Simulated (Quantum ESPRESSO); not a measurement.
K$_{3}$GaF$_{6}$, space group I4/mmm (No. 139):

```xyz
10
Lattice="0.0000 4.3925 4.2621 4.3925 0.0000 4.2621 4.3925 4.3925 0.0000" Properties=species:S:1:pos:R:3 pbc="T T T"
K      2.1963     2.1963     2.1310
K      6.5888     6.5888     6.3931
K      4.3925     4.3925     4.2621
Ga     0.0000     0.0000     0.0000
F      1.9213     4.3925     4.2621
F      6.8638     4.3925     4.2621
F      4.3925     1.9213     4.2621
F      4.3925     6.8638     4.2621
F      4.3925     4.3925     1.8817
F      4.3925     4.3925     6.6424
```
The cell was made here from a computed Materials Project entry: strained by -2 % along the cube axis and by +1 % across it, atoms relaxed (PBE without dispersion, pw.x of a modified build of Quantum ESPRESSO, symmetry kept). The parent is K3GaF6 in Fm-3m; whether this form has been observed was not checked. Stability against distortions was not tested.

```tsv
site	Wyckoff letter	site symmetry
K1	d	-4m2
K2	b	4/mmm
Ga	a	4/mmm
F1	h	m2m
F2	e	4mm
```

Cores are frozen. Against all-electron runs on small test molecules, this scheme's |Vzz| missed by +10 % on K, −8 % on Ga, −6 to +4 % (−29 % in KF) on F.

### Question
Where does symmetry force the field gradient to vanish or to be axial, and what does the PAW reconstruction of the field gradient on a scalar-relativistic PBE ground state (Quantum ESPRESSO, JTH datasets) give?

### Answer
```csv
site,by symmetry,Vzz (a.u.),η_Q
K1,"axial, η = 0 (an axis of order 3 or more)",under 0.02,–
K2,"axial, η = 0 (an axis of order 3 or more)",-0.140,0.00
Ga,"axial, η = 0 (an axis of order 3 or more)",-0.202,0.00
F1,η is free,0.775,0.04
F2,"axial, η = 0 (an axis of order 3 or more)",0.799,0.00
```
